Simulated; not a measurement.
**NaFeO2-type LiPaSe₂**

The computed numbers are results of PBE, scalar-relativistic (collinear spin) in a plane-wave PAW code at 420 eV, 10×10×10 k-mesh, Gaussian smearing of 0.05 eV; PAW files: the program's generated set soft_2.

```xyz
4
Lattice="2.0169 1.1644 6.9266 -2.0169 1.1644 6.9266 0.0000 -2.3289 6.9266" Properties=species:S:1:pos:R:3 pbc="T T T"
Li    0.0000    0.0000   10.3900
Pa    0.0000    0.0000    0.0000
Se    0.0000    0.0000    5.1409
Se    0.0000    0.0000   15.6390
```

The structure was built from a prototype; whether the compound forms in it isn't claimed.

Magnetic state: ferromagnetic, site spin moments Pa 1.24 μB.

At this volume the pressure is -2.2 GPa, so the search was stopped short, and this level's equilibrium lies at a smaller volume.

Path: Γ–T–H2 | H0–L–Γ–S0 | S2–F–Γ, with Γ = (0.000, 0.000, 0.000), T = (0.500, 0.500, 0.500), H2 = (0.814, 0.186, 0.500), H0 = (0.500, -0.186, 0.186), L = (0.500, 0.000, 0.000), S0 = (0.343, -0.343, 0.000), S2 = (0.657, 0.000, 0.343), F = (0.500, 0.000, 0.500) in reciprocal vectors of the calculation's cell.

Problem. Is it a metal or an insulator, and if it has a gap, where are the band edges on this path?

Solution. A metal: bands cross the Fermi level.

Bands as a text map, energy in eV from the Fermi level (dashes), each leg drawn with the same width, + spin up, o spin down, # both:
```
  4.86 |           ooo      o+o o  oo    o oo o++oo+ +++o#+++  
  4.57 |        o ++o+  ooo #o###oo#+o   + ## +oo+#  ooo+#   o 
  4.29 |        +o o+ooo++ oo#++##++ +     +   ++o+oo   #+o  + 
  4.00 |oo ooo## +  ####oo####+++ooooooo# o +o oo+o+++++  #o  o
  3.71 |#oo##+  o o#++##++#o #######+++# o#o  o++ ### o#+o##oo#
  3.43 |+++++#oo+oo+    oo +#++++#+oooo+##o  +#ooooooo +o+#+##+
  3.14 |      ##o+#     o #o+    +#+ ++ +#+# oooo ++++#o##  #+ 
  2.86 |     o  +#+   ##+# +        #o     +###+++ ++ +++ oo+  
  2.57 |    o+++    ooooo #       +#     +ooo  ##++      ++ oo 
  2.29 |  oo+   o#oooo++++ o        ##o oo o  +  o         # o 
  2.00 |ooo#ooooooo  ++++ + oooooo + oooo #++++++ oo      + ##o
  1.71 |###ooooo#  +++     +      oo######+ +    +  ooooooo#oo#
  1.43 |##oooooo#####ooooooo#oooooooo#####o#oooooo#ooooooooo###
  1.14 |##########ooooooooooo######oo######oooooooo###ooooooo##
  0.86 |++++++++#o####ooooooo#########+++###ooooo#############+
  0.57 |#########+##+########+++++++#############++++++++#++###
  0.29 |         ##ooo    +++#######++   +++     oo      +##++ 
  0.00 |----------++++++++++++++++++------+++++++++##++++#+----
 -0.29 |++++++++++ ++++++++++++++++++++++++++++++++++#oo#+ ++++
 -0.57 |          +++                             +++    ++    
 -0.86 |                                             ++++      
 -1.14 |                                                       
 -1.43 |                                                       
 -1.71 |                                                       
 -2.00 |                                                       
 -2.29 |oooooooo   oo          ooo  oooooo                  ooo
 -2.57 |##++++++#o#+####o   oo###+#########    ######    o##+##
 -2.86 |++#     +#o#++  +####+   #o+ # + #+#  #      #####+  ++
        Γ      T      HH       L       Γ       SS      F      Γ
```

For elements this heavy, spin–orbit coupling would shift levels and gaps; it isn't included here. The run wasn't fully tested for a lower electronic state. Site moments are of spin, integrated over atomic spheres. The moments were started parallel, and the real magnetic order may be another.

The run behind this (4 atoms in its input, 2 SCF iterations) took 3.1 min on 2 threads (processor not recorded). The program was a development build.
